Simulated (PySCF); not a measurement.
A molecule has these computed properties:

| Property | Value |
|---|---|
| mean static polarisability (r2SCAN/def2-TZVPD, PySCF; gas phase, geometry TPSSh-D3(BJ)/def2-SVP) | 86.7 bohr³ |
| orbital gap (r2SCAN/def2-TZVPD, PySCF; gas phase, geometry TPSSh-D3(BJ)/def2-SVP) | 3.78 eV |
| dipole moment (M06-2X/def2-TZVPD, PySCF; gas phase, geometry PBE0-D3(BJ)/def2-SVP) | 1.15 D |
| dipole moment (r2SCAN/def2-TZVPD, PySCF; gas phase, geometry TPSSh-D3(BJ)/def2-SVP) | 1.18 D |
| highest occupied level (r2SCAN/def2-TZVPD, PySCF; gas phase, geometry TPSSh-D3(BJ)/def2-SVP) | -6.59 eV |
| orbital gap (M06-2X/def2-TZVPD, PySCF; gas phase, geometry PBE0-D3(BJ)/def2-SVP) | 7.28 eV |
| highest occupied level (M06-2X/def2-TZVPD, PySCF; gas phase, geometry PBE0-D3(BJ)/def2-SVP) | -8.52 eV |
| mean static polarisability (M06-2X/def2-TZVPD, PySCF; gas phase, geometry PBE0-D3(BJ)/def2-SVP) | 83.4 bohr³ |

Question: To which candidate do these values belong?
A) HgI2 (SMILES [I][Hg][I])
B) HgI+ (SMILES [I][Hg+])
C) CH2I2 (SMILES ICI)
D) GeI2 (SMILES [I][Ge][I])

Answer: C, CH2I2 (SMILES ICI). The others differ: HgI+ (SMILES [I][Hg+]) has orbital gap 1.14 eV (r2SCAN/def2-TZVPD, PySCF; gas phase, geometry r2SCAN-D4/def2-TZVP) and highest occupied level -12.53 eV (r2SCAN/def2-TZVPD, PySCF; gas phase, geometry r2SCAN-D4/def2-TZVP); GeI2 (SMILES [I][Ge][I]) has orbital gap 2.55 eV (r2SCAN/def2-TZVPD, PySCF; gas phase, geometry B3LYP-D3(BJ)/def2-SVP) and dipole moment 1.60 D (M06-2X/def2-TZVPD, PySCF; gas phase, geometry r2SCAN-D4/def2-SVP); HgI2 (SMILES [I][Hg][I]) has dipole moment 0.00 D (M06-2X/def2-TZVPD, PySCF) and mean static polarisability 112 bohr³ (M06-2X/def2-TZVPD, PySCF).
